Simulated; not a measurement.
The relaxed structure here is a generated cell of Pt: the first start was made by placing the elements on the sites of a structure type, and the end was not matched to a known phase here, so it may be hypothetical. Known forms of Pt include space group No. 225.

The end point of a relaxation of Pt. Level of theory: r2SCAN (plane waves to 500 eV, PAW, scalar-relativistic).

```cif
data_Pt
_chemical_formula_sum 'Pt1'
_space_group_name_H-M_alt 'P 1'
_space_group_IT_number 1
_cell_length_a 2.74641
_cell_length_b 2.74641
_cell_length_c 2.74641
_cell_angle_alpha 104.128
_cell_angle_beta 104.128
_cell_angle_gamma 120.785
loop_
_space_group_symop_operation_xyz
  'x, y, z'
loop_
_atom_site_label
_atom_site_type_symbol
_atom_site_fract_x
_atom_site_fract_y
_atom_site_fract_z
_atom_site_occupancy
Pt1 Pt 0.50000 0.50000 0.00000 1
```

Question: Determine the symmetry and give the standard cell with its independent sites.

Answer: Space group I4/mmm (No. 139); a = b = 3.3769 Å, c = 2.7138 Å, α = β = γ = 90.00°

```tsv
atom	site	symmetry	x	y	z
Pt	2b	4/mmm	0.0000	0.0000	0.5000
```

This is the AFLOW prototype A_tI2_139_a (A_a). With the origin moved onto the atom, site 2b becomes 2a; the two descriptions are equivalent.

Question: Give the shortest distances between elements (the closest pairs, up to four, under 3.6 Å).

Answer: Pt–Pt 2.71 Å.

- Volume per atom = 15.47 Å³
- Density = 20.94 g/cm³
- Band gap = no gap (metallic)
- Density of states at the Fermi level = about 1.0 states/eV/atom (0.05 eV Fermi–Dirac broadening, 22×22×22 k-mesh)

The run was held non-spin-polarised, so magnetic order was not tested.

It was reached from a disturbed copy of a P6₃/mmc (No. 194) cell (AFLOW prototype A_hP4_194_ac (A3', as in La)), against which it lies -0.04 eV/atom at this level, without spin–orbit coupling. The known face-centred cubic form is not part of this comparison.
